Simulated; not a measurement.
AlGaAs$_{2}$ in space group P-4m2 (No. 115; Ga on 1a, As on 2g, Al on 1c), a = b = 4.0108 Å, c = 5.6596 Å, α = β = γ = 90.00°.

Relaxed with PBEsol.

Decompose the optical modes at the zone centre into irreducible representations, and say which are infrared and Raman allowed.

Point group -42m: Γ_opt = A1 + 2B2 + 3E. Infrared: B2, E. Raman: A1, B2, E.

Assign frequencies (DFPT, PBEsol in a plane-wave PAW code; without the LO–TO term).

E 82, A1 212, E 247, B2 247, E 350, B2 367 cm⁻¹.

Subscripts of B labels follow the axes of the standard setting.

The start of the workflow was typed in or built on a structure type; neither database checked (COD, Materials Project) lists it. Whether it is the stable phase at ambient conditions was not checked. The PBEsol relaxation kept the symmetry of its start; its stability against distortions is not shown here.

Potentials: the earlier of the program's two PAW sets. The files were generated under PBE; for other functionals the program regenerates the frozen cores, and for LDA and PBEsol the local potential too.
